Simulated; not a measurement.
The relaxed structure here is a generated cell of CoSi2: the first start was made by a random draw of sites in a space group, and the end was not matched to a known phase here, so it may be hypothetical. Known forms of CoSi2 include space group No. 225.

One stationary structure of CoSi2. Space group Cmcm (No. 63). Computed with r2SCAN (plane waves to 500 eV, PAW, scalar-relativistic).

Space group Cmcm (No. 63); a = 4.371 Å, b = 7.758 Å, c = 5.308 Å, α = 90.00°, β = 90.00°, γ = 90.00°

| atom | site | symmetry | x | y | z |
|---|---|---|---|---|---|
| Co | 4b | 2/m.. | 0.0000 | 0.5000 | 0.0000 |
| Si | 4a | 2/m.. | 0.0000 | 0.0000 | 0.0000 |
| Si | 4c | m2m | 0.0000 | 0.7326 | 0.2500 |
(The calculation used a cell of 6 atoms; values per cell refer to that cell.)

| Quantity | Result |
|---|---|
| Volume per atom | 15.00 Å³ |
| Band gap | zero (metallic) |
| Density of states at the Fermi level | about 0.49 states/eV/atom (0.05 eV Fermi–Dirac broadening, 12×12×9 k-mesh) |
| Magnetic moment | zero (the starting moments vanished) |
| Shortest distances | Co–Si 2.19 Å; Si–Si 2.46 Å; Co–Co 2.65 Å |
| k-mesh | 12×12×9 |

Band energies at high-symmetry points (eV from the Fermi level; labels of this space group; no spin-orbit coupling), from −5 eV up to 1.5 eV:

```tsv
point	energies
Γ	-4.14 -3.64 -3.29 -2.87 -2.86 -2.55 -2.02 -1.80 -1.76 -0.77 -0.60 0.14 0.28 0.50 0.78 1.10 1.47
Y	-4.65 -4.48 -3.21 -2.74 -2.17 -1.81 -1.59 -1.47 -1.15 -0.75 -0.49 0.04 0.46 0.99 1.04
C0	-4.63 -3.99 -3.58 -3.57 -2.56 -2.05 -1.84 -1.37 -1.15 -0.96 -0.70 -0.51 -0.29
Σ0	-4.63 -3.99 -3.58 -3.57 -2.56 -2.05 -1.84 -1.37 -1.15 -0.96 -0.70 -0.51 -0.29
Z	-3.65 -3.65 -3.04 -3.04 -2.72 -2.72 -2.38 -2.38 -1.13 -1.13 -0.23 -0.23 0.04 0.04 0.44 0.44
A0	-3.35 -3.35 -2.02 -2.02 -1.60 -1.60 -1.33 -1.33 -0.98 -0.98 1.35 1.35
E0	-3.35 -3.35 -2.02 -2.02 -1.60 -1.60 -1.33 -1.33 -0.98 -0.98 1.35 1.35
T	-3.97 -3.97 -3.90 -3.90 -1.92 -1.92 -1.67 -1.67 -0.98 -0.98 -0.84 -0.84 -0.33 -0.33
```

No spin polarisation in the result: the starting moments vanished. A magnetic state may lie lower.

The run could not lose the symmetry of its start: the end is stationary, and may be a saddle point rather than a minimum.
